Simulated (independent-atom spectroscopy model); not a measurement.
Model calculation of the refractive index n = 1 − δ + i β from Henke atomic scattering factors, independent atoms; the tables cover 30 eV to 30 keV.

The intended calculation: Li₂Ti₂O₅, density 2.458 g/cm³, photon energy 2293.2 eV.

**Question.** This was typed. What does the program do?

```yaml
formula: Li5Ti2O2
density: 2.458   # g/cm3
photon_energy: 2293.2   # eV
```

**Answer.** It runs and returns δ = 8.902e-05, β = 5.250e-06. The atom counts were typed in reverse order, Li₅Ti₂O₂ for Li₂Ti₂O₅. The sound input gives δ = 9.244e-05 and β = 5.754e-06.
